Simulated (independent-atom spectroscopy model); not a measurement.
Angle-resolved photoemission from 19 nm Cu on Si

Calculated: angle-resolved photoelectron peak ratio of a uniform film on a substrate, with effective attenuation lengths from TPP-2M inelastic mean free paths (nominal band gaps) corrected for elastic scattering by the single-scattering albedo, Dirac-Hartree-Slater cross sections, magic-angle geometry in the dipole approximation. Angles are from the surface normal. Film Cu (8.72 g/cm³) on Si (2.33 g/cm³), photon energy 9251.7 eV, peaks Cu 1s (film) and Si 1s (substrate).

Attenuation lengths: 0.456 nm for the film peak in the film, 7.20 nm for the substrate peak in the film and 12.1 nm in the substrate.

The ratio is R = R∞·[1 − exp(−d/(L_f cos θ))]/exp(−d/(L_s cos θ)), with L_f and L_s the first two lengths and R∞ = 0.8384 the ratio of the bulk signals, which holds the third.

```
emission angle (°)  film/substrate ratio
                 0                  11.7
                10                  12.2
                20                  13.9
                30                  17.7
                40                  26.3
                45                  35.1
                50                  50.9
                55                  83.6
```
